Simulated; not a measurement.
The elements of this relaxed trial crystal are hidden behind letters.

```
lattice vectors (Å)
   4.1035    0.0000    0.0000
   0.0000    4.1035    0.0000
   0.0000    0.0000    5.6841
fractional positions
X 0.5000 0.5000 0.6865
Z 0.0000 0.0000 0.1687
Q 0.0000 0.5000 0.3023
Q 0.5000 0.0000 0.3023
Q 0.5000 0.5000 0.2305
```

Level of theory: DFT PBE, scalar-relativistic, plane waves, PAW. Plane waves to 420 eV, a 10×10×8 mesh through Γ for the 5-atom cell and 0.10 eV Gaussian smearing; no spin polarisation.

- Space group: P4mm (No. 99)
- Conventional cell: a = 4.103 Å, c = 5.684 Å
- Volume per atom: 19.14 Å³
- Density: 4.43 g/cm³
- Formation energy: −0.36 eV/atom
- Gap on the 10×10×8 mesh of the 5-atom cell: 0 eV (a metal)

Energies are uncorrected and count from the elements' standard states at the same level.

Problem. X is an s-block element of period 5, Z is a p-block element of period 5 and Q is a p-block element of period 2. Which elements are they?

Solution. X = Rb, Z = Sb, Q = O, so the formula is RbSbO3. Density times volume gives a mean mass of 4.43 × 19.14/1.6605 = 51.1 u per atom, and this set has 51.0 u. Rb has 1 O at 2.59 Å and 5 O at 3.00–3.09 Å; Sb has 4 O at 2.19 Å; O on a site of symmetry 2mm is surrounded by 2 O at 2.09 Å, 2 Sb at 2.19 Å, 4 O at 2.90 Å and 2 Rb at 3.00 Å; 1 more site not described. Other sets within the hints have nearly the same mass, so mass alone doesn't settle it; this one was computed.

Spin–orbit coupling, which can matter for Sb, is left out. A structure relaxed within its symmetry needn't be a true minimum. Another cell of RbSbO3 relaxed alike, in P4mm, lies 1.01 eV/atom lower, so this cell isn't the stable form at this level.

Wall time of the runs with 5 atoms in the input, where recorded: PBE single point, 3.1 s; PBE cell relaxation (3 runs), 85 s to 3.8 min each. They ran on one thread of AMD EPYC 7R32 (Zen 2). Launch command: `dft run input.yaml --threads 1 --pin off --max-ram 2560MiB --backend cpu --events-out ev --progress --plain --runs-dir out`. This isn't a like-for-like benchmark. The hosts were shared with other jobs. The program was a development build.
